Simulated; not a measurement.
SrMgF$_{4}$ in space group Cmc2_1 (No. 36; Pearson symbol oS24) at seven volumes, DFT-PBEsol with PAW potentials, shape and atoms relaxed at each. One row is withheld.

```json
[
 {"V (Å³/atom)": "12.101", "P (GPa)": "7.46", "gap on the k-mesh (eV)": "7.28"},
 {"V (Å³/atom)": "12.500", "P (GPa)": "4.66", "gap on the k-mesh (eV)": "7.12"},
 {"V (Å³/atom)": "12.899", "P (GPa)": "2.17", "gap on the k-mesh (eV)": "6.97"},
 {"V (Å³/atom)": "13.297", "P (GPa)": "0.00", "gap on the k-mesh (eV)": "6.81"},
 {"V (Å³/atom)": "13.696", "P (GPa)": "-1.89", "gap on the k-mesh (eV)": "6.65"},
 {"V (Å³/atom)": "14.095", "P (GPa)": "-3.48", "gap on the k-mesh (eV)": "6.49"},
 {"V (Å³/atom)": "14.494", "P (GPa)": "?", "gap on the k-mesh (eV)": "?"}
]
```

Question: Fit the shown pressures and predict the withheld one.

Answer: P = (3/2)B₀(x^(7/2) − x^(5/2))[1 + (3/4)(B′ − 4)(x − 1)] with x = (V₀/V)^(2/3). Least squares on the six rows gives V₀ = 13.300 Å³/atom, B₀ = 66.9 GPa, B′ = 3.57. At V = 14.494, x = 0.9443 and P = -4.93 GPa. The run itself gave -4.85 GPa.

Question: Do the same for the gap.

Answer: A parabola in y = ln(V/V₀) gives E_g = 6.81 + (-5.3)y + (-3)y² eV; at y = 0.0860 that is 6.33 eV. The run gave 6.35 eV.

The first step of the workflow began from a Materials Project structure, measured or hypothetical; the Crystallography Open Database files this formula in space group No. 36, but the cells were not matched. Whether it is the stable phase at ambient conditions was not checked. Symmetry was held in the PBEsol relaxation; of distortions, only those at the zone centre were tested. Spin–orbit coupling is left out wherever it is not named.

Potentials: the earlier of the program's two PAW sets. The files were generated under PBE; for other functionals the program regenerates the frozen cores, and for LDA and PBEsol the local potential too.
